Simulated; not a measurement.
An input:

Input:
```yaml
crystal:
  lattice:
    - [5.08133623, 2.0219751637, 0.0]
    - [-5.08133623, 2.0219751637, 0.0]
    - [-1.2828485977, 0.0, 6.4813569935]
  atoms:
    - { symbol: Y, position: [0.3798911952, 0.6201088048, 0.6777328799] }
    - { symbol: Y, position: [0.6201088048, 0.3798911952, 0.3222671201] }
    - { symbol: Al, position: [0.6940013748, 0.3059986252, 0.8683309385] }
    - { symbol: Al, position: [0.3059986252, 0.6940013748, 0.1316690615] }
    - { symbol: Al, position: [0.0, 0.0, 0.0] }
    - { symbol: Si, position: [0.9081368383, 0.0918631617, 0.3584464743] }
    - { symbol: Si, position: [0.0918631617, 0.9081368383, 0.6415535257] }
kpoints:
  mp_grid: { grid: [11, 11, 7] }
hamiltonian:
  xc: r2scan
  pseudopotentials: { paw: { folder: ./paw }, kind: paw }
scf:
  occupations: { method: gaussian, width: 0.05 }
relax:
  f_tol: 0.01
  max_steps: 60
  cell: { stress_tol: 0.015 }
output: { eigenvalues: true }
```

**Question.** How many symmetry operations and irreducible k-points will the run report?

**Answer.** 4 operations, 234 of 847 k-points.

**Question.** With a cutoff of 500 eV, how many plane waves at Γ?

**Answer.** 3359.

It took about 7 core-minutes (a rough figure) on shared server cores.

Space group C2/m. The first step of the workflow began from a Materials Project structure, measured or hypothetical; the Crystallography Open Database files this formula in space group No. 12, but the cells were not matched. Whether it is the stable phase at ambient conditions was not checked. Symmetry was held in the r²SCAN relaxation; its stability against distortions is not shown here. No spin polarisation was allowed.

Potentials: the earlier of the program's two PAW sets. The files were generated under PBE; for other functionals the program regenerates the frozen cores, and for LDA and PBEsol the local potential too.

The program is a plane-wave DFT code.
